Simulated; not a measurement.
In the unnamed program at the r²SCAN level (PAW), C in the hexagonal phase (P6_3/mmc; C on 4f, C on 4f, C on 4e) relaxes to a = 2.512 Å, c = 12.392 Å. C on 4f has 4 nearest neighbours from 1.54 Å (tetrahedral); C on 4f has 4 nearest neighbours from 1.54 Å (tetrahedral); C on 4e has 4 nearest neighbours from 1.54 Å (tetrahedral).

The Kohn–Sham gap is 4.66 eV (indirect). The valence maximum lies at Γ and the conduction minimum on the Γ–M line, 73 % of the way from Γ (6 equivalent valleys). The screened hybrid HSE06 puts the gap at 5.61 eV. Electrons at the band edge weigh 0.23, 0.66, 1.3 mₑ (principal values).

An equation-of-state fit gives a bulk modulus of 451 GPa. The relaxed-ion elastic constants in GPa are C11 = 1220, C12 = 93.7, C13 = 41.6, C33 = 1270, C44 = 512. The elastic constants imply a Debye temperature near 2280 K. Perturbation theory gives ε∞ = 5.72 (xx = yy), 5.88 (zz). The phonon dispersion is stable (no imaginary branch). The highest mode at Γ lies at 1337 cm^-1.

The first step of the workflow began from a Materials Project structure, measured or hypothetical. Its sites differ from those of the usual phase in this space group: another stacking or structure type. Symmetry was held in the r²SCAN relaxation.

Potentials: the later of the program's two PAW sets.
